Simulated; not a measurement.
Property card for two-dimensional MoAs₄Si₂

MoAs₄Si₂:
```xyz
7
Lattice="3.6175 0.0000 0.0000 -1.8088 3.1329 0.0000 0.0000 0.0000 46.0000" Properties=species:S:1:pos:R:3 pbc="T T F"
As     0.0000     2.0886    18.0369
Si     1.8088     1.0443    19.1509
As     1.8088     1.0443    21.5055
Mo     0.0000     0.0000    23.0000
As     1.8088     1.0443    24.4945
Si     1.8088     1.0443    26.8491
As     0.0000     2.0886    27.9631
```
Free-standing layer in the xy plane with vacuum along z and no interaction between images.

Method: PBE (plane waves, PAW). Lattice and atoms are relaxed at this level; other levels are named.

Structure:

In-plane lattice: a = 3.618 Å
Distance between the outermost nuclei: 9.93 Å

Electronic structure:

Band gap: 0.60 eV (direct)
Valence-band maximum: at K
Conduction-band minimum: at K
Ionisation potential (Kohn–Sham): 4.83 eV
Electron affinity (Kohn–Sham): 4.23 eV
Electron effective mass, in the valley at K: 0.53 mₑ
Hole effective mass, in the valley at K: 0.42 mₑ
Electron effective mass with spin–orbit coupling, in the valley at K: 0.43 mₑ
Hole effective mass with spin–orbit coupling, in the valley at K: 0.34 mₑ
Gap with spin–orbit coupling: 0.50 eV

Space group P-6m2 (MA2Z4 (prismatic core, outer Z over the empty site)-type). The layer was typed in or built on a layer type; whether it exists free-standing was not checked. Symmetry was held in the PBE relaxation; whether a distortion lowers the energy is not shown. The run is not spin-polarised. Scalar-relativistic: spin–orbit coupling is off unless named, which matters more the heavier the elements.

Potentials: the later of the program's two PAW sets.
